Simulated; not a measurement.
Starting cell, KYO$_{2}$ (space group R-3m):

```
KYO2
1.0
    1.71830     0.99206     6.14779
   -1.71830     0.99206     6.14779
    0.00000    -1.98412     6.14779
K Y O
1 1 2
Direct
  0.00000   0.00000   0.00000
  0.50000   0.50000   0.50000
  0.22888   0.22888   0.22888
  0.77112   0.77112   0.77112
```

Scan: atom 3 (O, nearest neighbour Y at 2.292 Å; its periodic images, 3.4 Å or more away, move with it) is displaced along Cartesian x, direction (1.000, 0.000, 0.000) in Cartesian axes, by s. The other atoms stay.

The numbers are results of PBEsol (plane waves to 420 eV, PAW, scalar-relativistic), not measurements. k mesh 9×9×9 (Γ-centred), Fermi-Dirac smearing 0.05 eV. Energies are smeared free energies. Left out: 4 of 11 points, with atoms too close for the PAW data. KYO2 is run without spin polarisation. KYO2 was relaxed with its symmetry unable to fall. This structure of KYO2 comes from the Materials Project and wasn't matched to a measured cell, so whether it has been observed is unchecked. ΔE is measured from the undisplaced structure.

Problem. Give the computed ΔE (meV/cell) at s (Å) = -0.414, -0.276, -0.138, 0.138, 0.276, 0.414.

Solution. 
```json
[
 {"s (Å)": "-0.414", "ΔE (meV/cell)": "480"},
 {"s (Å)": "-0.276", "ΔE (meV/cell)": "204"},
 {"s (Å)": "-0.138", "ΔE (meV/cell)": "50"},
 {"s (Å)": "0.138", "ΔE (meV/cell)": "50"},
 {"s (Å)": "0.276", "ΔE (meV/cell)": "204"},
 {"s (Å)": "0.414", "ΔE (meV/cell)": "480"}
]
```

(For displaced atoms, the force is minus the slope of the energy, and its curvature is a force constant, which sets phonon frequencies.)
